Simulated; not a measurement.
Input:

Input:
```yaml
crystal:
  lattice:
    - [-2.5349222214, 2.5349222214, 1.392042795]
    - [2.5349222214, -2.5349222214, 1.392042795]
    - [2.5349222214, 2.5349222214, -1.392042795]
  atoms:
    - { symbol: Ge, position: [0.25, 0.75, 0.5] }
    - { symbol: Ge, position: [0.5, 0.5, 0.0] }
kpoints:
  mp_grid: { grid: [17, 17, 17] }
  band_path:
    path:
      - [[0.0, 0.0, 0.0], [0.0, 0.0, 0.5], [-0.5, 0.5, 0.5], [0.0, 0.0, 0.0], [0.3253903753, 0.3253903753, -0.3253903753]]  # Γ-X-M-Γ-Z
      - [[-0.3253903753, 0.6746096247, 0.3253903753], [-0.5, 0.5, 0.5]]  # Z_0-M
      - [[0.0, 0.0, 0.5], [0.25, 0.25, 0.25], [0.0, 0.5, 0.0], [0.0, 0.0, 0.0]]  # X-P-N-Γ
    npoints: 14
basis: { xc_grid: 2 }
hamiltonian:
  xc: lda
  pseudopotentials: { paw: { folder: ./paw }, kind: paw }
scf:
  n_extra_bands: 8
  convergence: { dr2_threshold: 0.0000000001 }
  occupations: { method: gaussian, width: 0.05 }
checkpoint: { write: metal.run }
output:
  forces: true
  stress: true
  eigenvalues: true
  cutoff_correction: 700 eV
  dos:
    e_range: [-15.0, 12.0]
    de: 0.05
    nscf_kmesh: { grid: [25, 25, 25] }
    projected: { site_lists: { cell: [Ge] } }
```

Output (shortened):

```
Pseudopotential: Ge, paw, valence charge 14
Functional definition: SPW92
Crystal: 2 atoms, lattice volume = 35.780 Å³
Basis set: ecut = 420 eV, 721 PW (Γ), exchange–correlation on 54×54×54 points (8 copies of the dense FFT grid, shifted against one another)
Bands: 22, of which v1, the nominal top of the filled ones, is band 14 counted from 1 (13 counted from 0)
Symmetry: 16 space group operations
Space group: I41/amd (ITA 141), of the structure as read, at distance tolerance 3.3e-5 Å
k-points: 405 of 4913
SCF iter   1: F=—  HF=-8431.098798 eV  |F-HF|=—  |Δ(HF+E_count)|=         —  Δρ=2.01e-2  dr2=8.57e-2  ethr=3.10e-3  ⟨swp⟩=5.4  Hψ=40237  notcnv=0  defer=79
preconditioner: auto → Kerker (q_TF=auto, 2.619 Å⁻¹)
SCF iter   2: F=—  HF=-8431.094133 eV  |F-HF|=—  |Δ(HF+E_count)|=   4.66e-3  Δρ=1.30e-2  dr2=3.41e-2  ethr=3.06e-4  ⟨swp⟩=2.0  Hψ=14245  notcnv=0  defer=1128
SCF iter   3: F=—  HF=-8431.095791 eV  |F-HF|=—  |Δ(HF+E_count)|=   1.66e-3  Δρ=2.77e-3  dr2=1.92e-3  ethr=1.22e-4  ⟨swp⟩=3.0  Hψ=14889  notcnv=0  defer=1128
SCF iter   4: F=—  HF=-8431.094628 eV  |F-HF|=—  |Δ(HF+E_count)|=   1.16e-3  Δρ=6.76e-4  dr2=1.58e-4  ethr=6.87e-6  ⟨swp⟩=2.0  Hψ=14963  notcnv=0  defer=1128
SCF iter   5: F=—  HF=-8431.094599 eV  |F-HF|=—  |Δ(HF+E_count)|=   2.86e-5  Δρ=1.59e-4  dr2=7.42e-6  ethr=5.65e-7  ⟨swp⟩=2.0  Hψ=13132  notcnv=0  defer=1128
SCF iter   6: F=—  HF=-8431.094599 eV  |F-HF|=—  |Δ(HF+E_count)|=   3.89e-7  Δρ=3.39e-5  dr2=4.99e-7  ethr=2.65e-8  ⟨swp⟩=2.0  Hψ=11832  notcnv=0  defer=1128
SCF iter   7: F=—  HF=-8431.094598 eV  |F-HF|=—  |Δ(HF+E_count)|=   1.18e-6  Δρ=6.13e-6  dr2=1.12e-8  ethr=1.78e-9  ⟨swp⟩=2.0  Hψ=13454  notcnv=0  defer=1128
SCF iter   8: F=—  HF=-8431.094598 eV  |F-HF|=—  |Δ(HF+E_count)|=  3.15e-10  Δρ=1.60e-6  dr2=9.51e-10  ethr=4.00e-11  ⟨swp⟩=1.8  Hψ=11783  notcnv=0  defer=1128
SCF iter   9: F=-8431.094598 eV  HF=-8431.094598 eV  |F-HF|=1.82e-12  |Δ(HF+E_count)|=  2.51e-10  Δρ=2.15e-7  dr2=1.56e-11  ethr=1.00e-12  ⟨swp⟩=8.2  Hψ=38775  notcnv=0
SCF 1 converged in 9 iterations: F = -8431.094598 eV  dr2 = 1.56e-11
NSCF: frozen V_eff on 115 k-points
NSCF: frozen V_eff on 1183 k-points
SCF converged after 9 iterations
Free energy (F): -8431.094598 eV
Harris-Foulkes:  -8431.094598 eV  (|F-HF|=1.82e-12)
Internal energy: -8431.094103 eV  (E = F + TS)
E sigma→0 (E₀):  -8431.094350 eV
Entropy (-TS):   -0.000495 eV (-0.248 meV/atom)
Estimated correction to a cutoff of 700 eV: -0.002300 eV
Fermi energy:    11.325013 eV
--- Per-component energies (eV) ---
  E_band       = -220.495621
  E_kinetic    = 187.067878
  E_local      = -3803.145238  (includes V_loc(G=0)·N_el)
  E_nonlocal   = 437.669922
  E_hartree    = 1836.183969
  E_xc         = -144.473246
  E_vxc        = -133.186378  (∫ρ·V_xc dr)
  E_paw        = -3863.848197  (= ΣΔE_a)
  E_vpaw       = -581.269791  (= ΣTr[D̂ρ^β])
  E_aug_tail   = 0.000038  (compensation charges beyond the density's cutoff)
  E_ewald      = -3084.365882
  E_core_change = 3.816653  (= ΣΔE_core)
  E_smearing   = -0.000495  (= −TS)
  E_closure    = 0.000000  (closes the sum)
  Σ components = -8431.094598   (vs F -8431.094598, Δ=0.00e0)
  [band-id]    e_kinetic+e_local+e_nonlocal+2·e_hartree+e_vxc+e_vpaw+e_augmentation_tail = -220.495631   (vs E_band -220.495621, Δ=-1.07e-5)
--- Forces (eV/Å), atoms counted from 1 ---
  atom   1  Ge     0.00000000     0.00000000     0.00000000
  atom   2  Ge     0.00000000     0.00000000     0.00000000
  max |Σ_I F_I| component: 1.39e-17 eV/Å
--- Stress (GPa, compression-positive) ---
       -0.001009       0.000000       0.000000
        0.000000      -0.001009       0.000000
        0.000000       0.000000      -0.009141
  P = ⅓ Tr σ = -0.0037 GPa (-0.037 kbar)
--- Band table (eV; the first three rows and the last of 405) ---
  k-point 0: bands = ["-13.5264", "-13.4675", "-13.4445", "-13.4325", "-13.3252", "-13.3252", "-13.3176", "-13.3176", "-13.2458", "-13.1719", "-2.2551", "7.4392", "8.9873", "8.9873", "14.7011", "19.2156", "19.2156", "19.4820", "19.6760", "23.2358", "24.1416", "25.1517"]
  k-point 1: bands = ["-13.5243", "-13.4680", "-13.4426", "-13.4339", "-13.3261", "-13.3240", "-13.3169", "-13.3168", "-13.2471", "-13.1741", "-2.2155", "6.9832", "9.0307", "9.3472", "14.9090", "18.6183", "18.9975", "19.6341", "19.7575", "23.5090", "24.0729", "24.8712"]
  k-point 2: bands = ["-13.5183", "-13.4693", "-13.4381", "-13.4366", "-13.3289", "-13.3205", "-13.3151", "-13.3143", "-13.2508", "-13.1804", "-2.0969", "6.1193", "9.1608", "9.9398", "15.5148", "17.7281", "18.4332", "19.5199", "19.8159", "23.8775", "24.2164", "24.4288"]
  k-point 404: bands = ["-13.4760", "-13.4759", "-13.3480", "-13.3413", "-13.3281", "-13.3260", "-13.3219", "-13.3173", "-13.3134", "-13.3123", "2.2432", "2.4040", "5.2908", "5.4528", "17.3876", "17.3911", "22.5722", "22.7400", "26.9320", "26.9352", "27.6647", "28.2004"]
```

Cost: roughly 40 core-seconds on shared cores.

Space group I4_1/amd (β-Sn type). This is a known high-pressure phase of the composition, computed here at zero pressure and temperature. The LDA relaxation kept the symmetry of its start; of distortions, only those at the zone centre were tested. Spin–orbit coupling is left out wherever it is not named.

Potentials: the earlier of the program's two PAW sets. The files were generated under PBE; for other functionals the program regenerates the frozen cores, and for LDA and PBEsol the local potential too.

The program is a plane-wave DFT code.
